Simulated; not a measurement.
# AcN, relaxed from a CuPt-type start to space group Fm-3m (read at 0.02 Å)

Level of theory: DFT, PBEsol, scalar-relativistic, no spin polarisation; plane waves to 600 eV with PAW datasets, 10×10×10 k-mesh, Gaussian smearing of 0.05 eV; PAW files: the program's generated set soft_2.

```
Ac N
1.0
     1.93664    1.11812    3.16231
    -1.93664    1.11812    3.16231
     0.00000   -2.23624    3.16231
Ac N
1 1
Direct
  0.50000 0.50000 0.50000
  0.00000 0.00000 0.00000
```

The cell came from substitution into a structure type; whether the compound takes it is for experiment to say.

**Question.** Which orbitals carry the states at the Fermi level, and how many states are there?

**Answer.** Within 0.1 eV of it: N 2p 57 %, Ac 6d 33 % (shares among the projected shells). The density of states at the Fermi level is about 0.33 states/eV per cell, averaged over 0.3 eV.

Density of states (tetrahedra, averaged over 0.3 eV; states/eV per cell of 2 atoms; energy in eV from the Fermi level):

| E (eV) | DOS |
| --- | --- |
| -3.70 | 0.00 |
| -3.40 | 0.22 |
| -3.10 | 0.57 |
| -2.80 | 1.25 |
| -2.50 | 1.54 |
| -2.20 | 1.84 |
| -1.90 | 2.61 |
| -1.60 | 2.31 |
| -1.30 | 2.33 |
| -1.00 | 3.15 |
| -0.70 | 2.77 |
| -0.40 | 1.02 |
| -0.10 | 0.44 |
| 0.20 | 0.25 |
| 0.50 | 0.32 |
| 0.80 | 0.41 |
| 1.10 | 0.50 |
| 1.40 | 0.59 |
| 1.70 | 0.72 |
| 2.00 | 0.99 |
| 2.30 | 0.89 |
| 2.60 | 0.76 |
| 2.90 | 0.79 |
| 3.20 | 0.93 |
| 3.50 | 1.16 |
| 3.80 | 1.24 |
| 4.10 | 1.44 |

Formal charges Ac³⁺, N³⁻ balance and leave closed shells on every ion, yet the run finds no gap: the anions' valence bands overlap the cations' empty bands by 0.2 eV on the mesh. Semilocal functionals make gaps too small, by up to about 1 eV in such compounds, so the real crystal may have a narrow gap or be a semimetal.

Spin–orbit coupling, which matters for such heavy elements, is left out. A displaced or strained copy of the relaxed cell lay 12.1 meV/atom lower, so the structure isn't a true minimum at this level.

Cost: of two timed runs behind this (PBEsol single point; inputs of 2 atoms), the shorter took 4.3 s of wall time and the longer 9.6 s, on 4 threads (processor not recorded). The program was a development build.
